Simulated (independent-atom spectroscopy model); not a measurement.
**Simulated characterisation of Be₂Cr**

Density 4.066 g/cm³ (from a DFT-relaxed cell); formula mass 70.0 g/mol; mass fractions Be 25.7 %, Cr 74.3 %.

**Core-loss edges.** Calculated core-loss signals from Born partial cross sections, each subshell integrated from its own tabulated edge; fine structure, white lines and giant resonances are missing. Listed are K, p, d and f edges from 35 to 3200 eV; where a pair is split by more than 0.35 of the window only the lower edge is given, and overlap of windows is ignored.

Conditions: 80 keV beam, collection semi-angle 50 mrad, window 200 eV.

| edge (eV) | assignment | relative intensity | cross section (b) |
| --- | --- | --- | --- |
| 42 | Cr M2,3 | 100.0 | 187000 |
| 112 | Be K | 66.9 | 62500 |
| 574 | Cr L2,3 | 8.1 | 15200 |

**Photoelectron survey.** Simulated without chemical shifts from Dirac-Slater cross sections, dipole angular factors and TPP-2M paths; analyser transmission is flat. The TPP-2M gap parameter is set to 0, which shortens the paths if the solid is an insulator. Listed are full shells bound by more than 14 eV, with kinetic energy above 150 eV and area above 1 % of the strongest (a doublet is listed only if both partners pass the cuts on binding and kinetic energy, and then whole if its stronger partner passes 1 %); Auger lines and the 2s levels of N, O and F are left out, and shallow levels are bands in real solids.

Conditions: photon energy 1486.7 eV, 90° between source and analyser.

| binding energy (eV) | assignment | relative intensity |
| --- | --- | --- |
| 42.2 | Cr 3p | 21.8 |
| 74.1 | Cr 3s | 12.1 |
| 111.5 | Be 1s | 7.7 |
| 574.1 | Cr 2p3/2 | 100.0 |
| 583.8 | Cr 2p1/2 | 51.3 |
| 696.0 | Cr 2s | 51.9 |

**X-ray optical constants.** Computed refractive index n = 1 − δ + iβ (Henke tables, independent atoms, no near-edge structure). The attenuation length counts photoabsorption alone, and no critical angle is given where β exceeds 0.3 δ.

```
hν (eV)          δ          β  attenuation length (μm)  critical angle (°)
  91.84  3.699e-02  1.922e-02                   0.0559                   –
    363  3.978e-03  8.657e-04                    0.314                5.11
  524.9  1.405e-03  2.557e-04                    0.735                3.04
 2293.2  1.464e-04  1.150e-05                     3.74               0.981
   2410  1.323e-04  9.546e-06                     4.29               0.932
 2984.3  8.544e-05  4.290e-06                     7.71               0.749
 6930.3  1.559e-05  1.549e-06                     9.19               0.320
 8047.8  1.186e-05  9.061e-07                     13.5               0.279
  13000  4.618e-06  1.510e-07                     50.3               0.174
  14400  3.763e-06  1.024e-07                     66.9               0.157
```

The total electron density is 1.12 per Å³.

**Photon attenuation.** Calculated by the mixture rule from the Elam, Ravel and Sieber tables (narrow beam).

```tsv
hν (keV)	μ/ρ (cm²/g)	half-value layer (mm)	photo (%)	coherent (%)	incoherent (%)
5	81.30	0.0210	97.9	2.0	0.1
12.1	62.33	0.0273	98.8	1.0	0.2
15.3	32.18	0.0530	98.1	1.5	0.4
15.5	31.03	0.0549	98.1	1.6	0.4
30	4.825	0.353	93.3	3.9	2.8
100	0.2693	6.33	42.7	9.2	48.1
122.1	0.2038	8.37	30.3	8.5	61.2
140.5	0.1742	9.79	23.0	7.6	69.4
300	0.1036	16.5	3.9	3.0	93.1
356	0.09529	17.9	2.6	2.3	95.1
```
